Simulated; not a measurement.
Starting cell, VO2 (rutile):

```xyz
6
Lattice="4.5403 0.0000 0.0000 0.0000 4.5403 0.0000 0.0000 0.0000 2.8303" Properties=species:S:1:pos:R:3 pbc="T T T"
V      0.0000     0.0000     0.0000
V      2.2701     2.2701     1.4151
O      1.3635     1.3635     0.0000
O      3.6336     0.9067     1.4151
O      0.9067     3.6336     1.4151
O      3.1768     3.1768     0.0000
```

In this cell atom 6 (O, nearest neighbour V at 1.910 Å; its periodic images, 2.8 Å or more away, move with it) is moved by s towards the nearest neighbour, unit vector (-0.475, -0.475, -0.741); all other atoms and the cell stay fixed.

Calculation: r2SCAN (plane waves to 500 eV, PAW, scalar-relativistic). k mesh 8×8×13 (Γ-centred), Fermi-Dirac smearing 0.05 eV. The energy includes the smearing's −TS. Left out: 4 of 11 points, with atoms too close for the PAW data. With partly filled bands, energies and forces of such displacements shift with the k mesh and the smearing. Relaxed VO2 ends ferromagnetic. This is a high-temperature form of VO2. VO2 is run spin-polarised and with no Hubbard U. VO2 was relaxed with its symmetry unable to fall. Other magnetic orders were not checked, so this need not be the ground state. ΔE is measured from the undisplaced structure. The last digit holds for this mesh only.

```tsv
s (Å)	ΔE (meV/cell)
-0.456	956.9
-0.342	516.1
-0.228	225.5
-0.114	57.3
0.000	0.0
0.114	69.1
0.228	withheld
```

Question: Fit a polynomial form (powers 2, 3, 4) to the given rows and predict ΔE at s = 0.228.

Answer: Least squares on the 6 given rows: ΔE = (4788)·s² + (3294)·s³ + (6334)·s⁴, in meV/cell with s in Å; root-mean-square residual 0.98 meV/cell. At 0.228 the fit gives 305.1 meV/cell; the calculation gives 337.5 meV/cell, so the extrapolation is off by -32.4 (-9.6 %). The quadratic term alone would give 248.9 meV/cell.

(For displaced atoms, the force is minus the slope of the energy, and its curvature is a force constant, which sets phonon frequencies.)
